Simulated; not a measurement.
Formation energies at 0 K from plane-wave PAW PBEsol, against the elements in the same set-up, with no fitted corrections:

```
phase                                       ΔH_f (eV/atom)
------------------------------------------  --------------
NiGe2, Cmce (Ni on 8d, Ge on 8f, Ge on 8e)          -0.235
Ni3Ge, Cu3Au type                                   -0.343
NiGe, Pnma (Ni on 4c, Ge on 4c)                     -0.371
```

Is Ni7Ge4, Imm2 (Pearson symbol oI22) stable against these phases and the elements? Estimate its formation energy too.

Its ΔH_f is -0.343 eV/atom. The lowest competing mixture is 0.55 Ni3Ge + 0.45 NiGe (fractions of atoms) at -0.356 eV/atom, so it lies 13 meV/atom above it and would decompose. The full set behind this holds at least three quarters of the ordered compounds of these elements in the selection from the Crystallography Open Database that was checked; others could change the result.

Standing as an ambient phase not checked: Ni7Ge4, Imm2 (Pearson symbol oI22); NiGe2, Cmce (Ni on 8d, Ge on 8f, Ge on 8e); Ni3Ge, Cu3Au type. All cells were relaxed under the symmetry of their starts (and spin orders); stability against distortions was not tested throughout. Rows with no word on spin ran without spin polarisation. Spin–orbit coupling is left out wherever it is not named.

Potentials: the later of the program's two PAW sets.

Formation energies count from the lowest solids of the elements computed at the same level, not from gases.
